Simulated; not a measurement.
GaAs:
```yaml
crystal:
  lattice:
    - [0.00000, 2.83265, 2.83265]
    - [2.83265, 0.00000, 2.83265]
    - [2.83265, 2.83265, 0.00000]
  atoms:
    - { symbol: Ga, position: [0.00000, 0.00000, 0.00000] }
    - { symbol: As, position: [0.25000, 0.25000, 0.25000] }
```

Relaxed with r²SCAN.

Problem. Give charges and volumes of the independent atoms from Bader basins, r²SCAN in a plane-wave PAW code.

Solution. 

| atom | Bader charge (e) | Bader volume (Å³) |
|---|---|---|
| Ga1 | +0.77 | 16.6 |
| As2 | -0.77 | 28.8 |

Space group F-43m (zinc blende). The r²SCAN relaxation kept the symmetry of its start.

Potentials: the earlier of the program's two PAW sets. The files were generated under PBE; for other functionals the program regenerates the frozen cores, and for LDA and PBEsol the local potential too.
